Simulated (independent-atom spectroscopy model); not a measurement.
## X-ray reflectivity of SiC / PbS / SrTiO₃

Simulated: specular X-ray reflectivity by Parratt recursion with Névot-Croce roughness and Henke factors; no beam divergence or background; θ is the grazing angle of incidence, not 2θ. Photon energy 10000 eV; layers from the top.

```csv
layer,density (g/cm³),thickness (nm),roughness of its top (nm)
SiC,3.02,37.6,0.12
PbS,6.54,3.52,0.53
SrTiO₃,5.12,substrate,0.68
```

(θ (°), log₁₀ R): (0.070, 0.00), (0.090, 0.00), (0.110, -0.01), (0.130, -0.01), (0.150, -0.01), (0.170, -0.01), (0.190, -0.02), (0.210, -0.12), (0.230, -0.13), (0.250, -0.63), (0.270, -0.83), (0.290, -1.00), (0.310, -2.15), (0.330, -1.83), (0.350, -1.45), (0.370, -1.73), (0.390, -3.23), (0.410, -2.21), (0.430, -1.87), (0.450, -2.11), (0.470, -3.30), (0.490, -2.71), (0.510, -2.24), (0.530, -2.36), (0.550, -3.13), (0.570, -3.39), (0.590, -2.62), (0.610, -2.57), (0.630, -3.03), (0.650, -4.38), (0.670, -3.07), (0.690, -2.82), (0.710, -3.04), (0.730, -3.94), (0.750, -3.68), (0.770, -3.14), (0.790, -3.15), (0.810, -3.60), (0.830, -4.34), (0.850, -3.58), (0.870, -3.36), (0.890, -3.53), (0.910, -4.12), (0.930, -4.14), (0.950, -3.67), (0.970, -3.61), (0.990, -3.88), (1.010, -4.41), (1.030, -4.12), (1.050, -3.82), (1.070, -3.85), (1.090, -4.19), (1.110, -4.54), (1.130, -4.17), (1.150, -3.97), (1.170, -4.08), (1.190, -4.47), (1.210, -4.60), (1.230, -4.23), (1.250, -4.12)

The reflectivity stays below one half from 0.25° on. Away from its ends the grid shows 11 minima deeper than 0.02 in log₁₀ R, and log₁₀ R is -4.1 at 1.25°.
